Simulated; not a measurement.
TaN (CsCl type, Pm-3m) at seven volumes, DFT-r²SCAN with PAW potentials, scaled uniformly. One row is withheld.

| V (Å³/atom) | P (GPa) |
|---|---|
| 9.299 | 38.93 |
| 9.606 | 23.85 |
| 9.912 | ? |
| 10.219 | -0.01 |
| 10.525 | -9.36 |
| 10.832 | -17.32 |
| 11.139 | -24.07 |

### Question
Fit the shown pressures and predict the withheld one.

### Answer
P = (3/2)B₀(x^(7/2) − x^(5/2))[1 + (3/4)(B′ − 4)(x − 1)] with x = (V₀/V)^(2/3). Least squares on the six rows gives V₀ = 10.219 Å³/atom, B₀ = 337 GPa, B′ = 4.33. At V = 9.912, x = 1.0205 and P = 10.98 GPa. The run itself gave 10.97 GPa.

A made-up cell: these elements were put on the sites of a structure type; neither database checked (COD, Materials Project) lists it. It is not the phase usual at ambient conditions, which is hexagonal (ε-TaN). The cell was relaxed with r²SCAN under the symmetry of its start; whether a distortion lowers the energy is not shown. The run is not spin-polarised. Spin–orbit coupling is left out wherever it is not named.

Potentials: the later of the program's two PAW sets.
